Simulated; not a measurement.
In the unnamed program at the r²SCAN level (PAW), Al₃Ni₂ in the La2O3 or Ni2Al3 type structure (P-3m1) relaxes to a = 4.008 Å, c = 4.858 Å. Against the elements it lies at -0.64 eV/atom, with no fitted shifts.

Electronic character: metallic (no gap).

The bulk modulus is 145 GPa. The highest mode at Γ lies at 389 cm⁻¹. Bader charges are Al +1.75 to +1.84, Ni -2.67 e.

The workflow started from a Materials Project entry (that database holds measured and hypothetical structures alike); the Crystallography Open Database copy checked does not list it. Whether it is the stable phase at ambient conditions was not checked. The r²SCAN relaxation kept the symmetry of its start; of distortions, only those at the zone centre were tested. The run is not spin-polarised. As this level gives no gap, phonon frequencies hold no LO–TO term and depend on the k-mesh and smearing (Fermi–Dirac, 0.1 eV here). Axis ratios of metals converge slowly with the k-mesh, so a and c are less sure than the volume. The references are the lowest solids computed at this level, not always the standard phases.

Potentials: the later of the program's two PAW sets.
